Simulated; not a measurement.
Structure search for TaSiO3

Theory: DFT PBE, scalar-relativistic, plane waves, PAW. All cells share a 420 eV cutoff and Γ-centred k meshes spaced at most about 0.3 Å⁻¹ (about 0.25 or finer for metals, 2π included). No spin polarisation.

Energies over the elements count from the elements' standard structures at the same level (O₂ as a molecule), with no fitted energy shifts.

Temperature and zero-point effects are left out. Only the structures computed here compete, so a lower one can exist. Weakly bound directions are ill-defined at this level, which has no dispersion term (Pmma, R-3 at 13.0 Å³/atom), and this can change margins and order among such cells. Spin–orbit coupling, which can matter for Ta, is left out.

Invented guesses were relaxed alike, and ends that match in structure were merged. ΔE counts from the first row. Coordination counts O atoms around Si and Ta (those within 1.25 times the shortest such distance or 1.15 times the sum of covalent radii, 1.27 where that leaves under three). The ends were matched against large subsets of the Crystallography Open Database and the Materials Project, so a missing match doesn't prove that a structure is unreported.

```json
{"#": "1", "reached from": "a cell proposed by chemical analogy", "type and space group": "Pmma (No. 51)", "atoms": "10", "Å³/atom": "15.4", "coordination": "Ta 4, Si 4", "ΔE (meV/atom)": "0", "gap on mesh (eV)": "0.00", "in databases": "no match"}
{"#": "2", "reached from": "a cell proposed by chemical analogy", "type and space group": "R-3 (No. 148)", "atoms": "10", "Å³/atom": "10.0", "coordination": "Ta 6, Si 6", "ΔE (meV/atom)": "93", "gap on mesh (eV)": "0.00", "in databases": "no match"}
{"#": "3", "reached from": "a cell proposed by chemical analogy", "type and space group": "R-3 (No. 148)", "atoms": "10", "Å³/atom": "13.0", "coordination": "Ta 6, Si 3", "ΔE (meV/atom)": "205", "gap on mesh (eV)": "0.00", "in databases": "no match"}
```

The lowest: Space group Pmma (No. 51), orthorhombic, a = 5.823 Å, b = 2.793 Å, c = 9.490 Å. Ta has 4 O at 2.14 Å and 4 Ta at 2.79–2.91 Å; Si is surrounded by 4 O at 1.65–1.66 Å; O on a site of symmetry m is surrounded by 1 Si at 1.66 Å and 2 Ta at 2.14 Å; O on a site of symmetry mm2 has 2 Si at 1.65 Å. Its energy over the elements is −2.13 eV/atom. Whether it is stable depends on the other phases of the system, which aren't compared here. An observed structure of this formula, if there is one, may be missing.

```cif
data_structure
_symmetry_space_group_name_H-M 'P 1'
_symmetry_Int_Tables_number 1
_cell_length_a 5.8229
_cell_length_b 2.7933
_cell_length_c 9.4904
_cell_angle_alpha 90.000
_cell_angle_beta 90.000
_cell_angle_gamma 90.000
_cell_volume 154.36
loop_
_atom_site_label
_atom_site_type_symbol
_atom_site_fract_x
_atom_site_fract_y
_atom_site_fract_z
_atom_site_occupancy
Ta1 Ta 0.00000 0.00000 0.50000 1
Ta2 Ta 0.50000 0.00000 0.50000 1
Si1 Si 0.25000 0.50000 0.22512 1
Si2 Si 0.75000 0.50000 0.77488 1
O1 O 0.47729 0.50000 0.33009 1
O2 O 0.02271 0.50000 0.33009 1
O3 O 0.25000 0.00000 0.13274 1
O4 O 0.97729 0.50000 0.66991 1
O5 O 0.52271 0.50000 0.66991 1
O6 O 0.75000 0.00000 0.86726 1
```

The second: Space group R-3 (No. 148), trigonal, a = 4.668 Å, c = 15.830 Å. Ta is surrounded by 6 O at 2.27–2.28 Å, 3 Ta at 2.70 Å and 1 Si at 2.89 Å; Si has 6 O at 1.76–1.84 Å, 3 Si at 2.71 Å and 1 Ta at 2.89 Å; around O lie 2 Si at 1.76–1.84 Å and 2 Ta at 2.27–2.28 Å. Counting O atoms around Si and Ta, the first has Ta 4, Si 4 and the second has Ta 6, Si 6. Cells relaxed within their symmetry can be saddle points.

```xyz
10
Lattice="2.3339 1.3475 5.2768 -2.3339 1.3475 5.2768 0.0000 -2.6949 5.2768" Properties=species:S:1:pos:R:3 pbc="T T T"
Ta    0.0000    0.0000    5.3890
Ta    0.0000    0.0000   10.4414
Si    0.0000    0.0000   13.3330
Si    0.0000    0.0000    2.4974
O    -0.8021   -1.4939    8.9166
O    -0.8927    1.4416    8.9166
O     1.6948    0.0523    8.9166
O     0.8021    1.4939    6.9138
O     0.8927   -1.4416    6.9138
O    -1.6948   -0.0523    6.9138
```

Some structure types and database cells were kept out of the candidates from the start, so a known form may be missing.
